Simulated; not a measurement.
BiIO in space group P4/nmm (No. 129; Bi on 2c, I on 2c, O on 2a) under volume change, the unnamed program at the r²SCAN+D4 level (PAW), shape and atoms relaxed at each volume.

```json
[
 {"V (Å³/atom)": "22.639", "E − E(relaxed) (meV/atom)": "22.1", "P (GPa)": "3.73", "gap on the k-mesh (eV)": "2.09"},
 {"V (Å³/atom)": "23.385", "E − E(relaxed) (meV/atom)": "…", "P (GPa)": "…", "gap on the k-mesh (eV)": "…"},
 {"V (Å³/atom)": "24.132", "E − E(relaxed) (meV/atom)": "1.9", "P (GPa)": "0.87", "gap on the k-mesh (eV)": "1.97"},
 {"V (Å³/atom)": "24.878", "E − E(relaxed) (meV/atom)": "0.0", "P (GPa)": "0.00", "gap on the k-mesh (eV)": "1.93"},
 {"V (Å³/atom)": "25.624", "E − E(relaxed) (meV/atom)": "1.5", "P (GPa)": "-0.60", "gap on the k-mesh (eV)": "1.89"},
 {"V (Å³/atom)": "26.371", "E − E(relaxed) (meV/atom)": "…", "P (GPa)": "…", "gap on the k-mesh (eV)": "…"},
 {"V (Å³/atom)": "27.117", "E − E(relaxed) (meV/atom)": "9.1", "P (GPa)": "-0.95", "gap on the k-mesh (eV)": "1.87"}
]
```

**Question.** Some entries are withheld; supply them.

**Answer.** 
- 26.371, E − E(relaxed) (meV/atom): 4.9
- 26.371, P (GPa): -0.87
- 26.371, gap on the k-mesh (eV): 1.88
- 23.385, E − E(relaxed) (meV/atom): 8.7
- 23.385, P (GPa): 2.11
- 23.385, gap on the k-mesh (eV): 2.03

**Question.** What does a third-order Birch–Murnaghan fit give for V₀, B₀ and B′?

**Answer.** V₀ = 24.88 Å³/atom, B₀ = 22.6 GPa, B′ = 13.5.

**Question.** How does the gap respond to pressure near equilibrium?

**Answer.** dE_g/d ln V ≈ -1.2 eV, so dE_g/dP = −(dE_g/d ln V)/B₀ ≈ 52 meV/GPa (for the gap sampled on this mesh).

The workflow started from a Materials Project entry (that database holds measured and hypothetical structures alike); the Crystallography Open Database files this formula in space group No. 129, but the cells were not matched. Its standing as an ambient phase is unchecked. The r²SCAN+D4 relaxation kept the symmetry of its start; its stability against distortions is not shown here. Spin–orbit coupling is left out wherever it is not named.

Potentials: the later of the program's two PAW sets.
